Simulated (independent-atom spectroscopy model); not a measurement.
**Lu₄CdNi: ion backscattering**

Material: Lu₄CdNi, density 10.262 g/cm³ (from a DFT-relaxed cell). Calculated for a thin film: kinematic factor at the mean atomic weight, Rutherford cross section in the laboratory frame with L'Ecuyer screening, area = atoms × cross section. Energy loss, isotope splitting and nuclear resonances are left out, resolution is ideal, and atoms about as light as the ion give no peak.

Input settings:

```yaml
task: "rbs"
elements: ["Lu", "Cd", "Ni"]
counts: [4, 1, 1]
density: 10.262   # g/cm^3
ion: "H"
ion_energy: 0.2   # MeV
scattering_angle: 150   # deg
```

Conditions: 0.2 MeV ¹H ions, scattering angle 150°.

```
energy (keV)  assignment  relative intensity  kinematic factor  cross section (b/sr)
       187.6          Ni                 4.1            0.9380                  28.5
       193.4          Cd                11.8            0.9671                  82.0
       195.7          Lu               100.0            0.9787                   174
```

Q: How do the shares of the listed intensity compare with the atomic fractions?

A: Lu: 86.3 % of the intensity, 66.7 % of the atoms; Cd: 10.2 % of the intensity, 16.7 % of the atoms; Ni: 3.5 % of the intensity, 16.7 % of the atoms. The Rutherford cross section grows roughly as Z².
